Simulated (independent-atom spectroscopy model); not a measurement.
**Ion backscattering of Sr₃CrN₃**

Material: Sr₃CrN₃, density 4.316 g/cm³ (from a DFT-relaxed cell). Calculated for a thin film: kinematic factor at the mean atomic weight, Rutherford cross section in the laboratory frame with L'Ecuyer screening, area = atoms × cross section. Energy loss, isotope splitting and nuclear resonances are left out, resolution is ideal, and atoms about as light as the ion give no peak.

Input settings:

```yaml
task: "rbs"
elements: ["Sr", "Cr", "N"]
counts: [3, 1, 3]
density: 4.316   # g/cm^3
ion: "H"
ion_energy: 0.1   # MeV
scattering_angle: 150   # deg
```

Conditions: 0.1 MeV ¹H ions, scattering angle 150°.

| energy (keV) | assignment | relative intensity | kinematic factor | cross section (b/sr) |
| --- | --- | --- | --- | --- |
| 76.4 | N | 3.6 | 0.7642 | 7.18 |
| 93.0 | Cr | 13.7 | 0.9302 | 82.7 |
| 95.8 | Sr | 100.0 | 0.9580 | 201 |

Question: How do the shares of the listed intensity compare with the atomic fractions?

Answer: Sr: 85.3 % of the intensity, 42.9 % of the atoms; Cr: 11.7 % of the intensity, 14.3 % of the atoms; N: 3.0 % of the intensity, 42.9 % of the atoms. The Rutherford cross section grows roughly as Z².
